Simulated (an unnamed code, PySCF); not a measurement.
Question: A design asks for orbital gap 4 to 5.7 eV (PBE/def2-TZVPD, PySCF); atomisation energy 280 to 390 kcal/mol (CCSD(T)/CBS(cc-pV(Q+d)Z,cc-pV(5+d)Z) + [CCSDT(Q) - CCSD(T)]/cc-pV(D+d)Z + core + X2C, the unnamed code); highest occupied level -13 to -9.4 eV (M06-2X/def2-TZVPD, PySCF). Which of the computed substances qualify?

Answer: Several could match; the two computed here: 

| substance | orbital gap | atomisation energy | highest occupied level | conditions |
|---|---|---|---|---|
| BCl3 (SMILES ClB(Cl)Cl) | 4.97 eV | 325.6 kcal/mol | -10.51 eV | gas phase, geometry PBE0-D3(BJ)/def2-SVP; electronic, to ground-state atoms. No spin-orbit coupling; gas phase, geometry TPSSh-D3(BJ)/def2-SVP |
| CHCl3 (SMILES ClC(Cl)Cl) | 5.19 eV | 346.4 kcal/mol | -10.33 eV | gas phase, geometry PBE-D3(BJ)/def2-SVP; electronic, to ground-state atoms. No spin-orbit coupling |

Stability and synthesis are not judged here.
